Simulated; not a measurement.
Formation energies at 0 K from PBE (plane waves, PAW), against the elements in the same set-up, with no fitted corrections:

```tsv
phase	ΔH_f (eV/atom)
GePd, NiAs type	-0.357
GePd2, P-62m (Ge on 2c, Ge on 1b, Pd on 3g, Pd on 3f)	-0.532
Ge2Pd, fluorite or antifluorite type	-0.212
GePd3, Fm-3m (Ge on 4a, Pd on 4b, Pd on 8c)	-0.302
```

Is GePd3, Fm-3m (Ge on 4a, Pd on 4b, Pd on 8c) stable against these phases and the elements?

The lowest competing mixture is 0.75 GePd2 + 0.25 Pd (fractions of atoms) at -0.399 eV/atom, so it lies 97 meV/atom above it and would decompose. The full set behind this holds at least three quarters of the ordered compounds of these elements in the selection from the Crystallography Open Database that was checked; others could change the result.

Constructed cells (a structure type filled with these elements, in neither database checked): GePd3, Fm-3m (Ge on 4a, Pd on 4b, Pd on 8c); GePd, NiAs type; Ge2Pd, fluorite or antifluorite type. Standing as an ambient phase not checked: GePd2, P-62m (Ge on 2c, Ge on 1b, Pd on 3g, Pd on 3f). All cells were relaxed under the symmetry of their starts (and spin orders); stability against distortions was not tested throughout. Rows with no word on spin ran without spin polarisation. Spin–orbit coupling is left out wherever it is not named.

Potentials: the later of the program's two PAW sets.

Formation energies count from the lowest solids of the elements computed at the same level, not from gases.
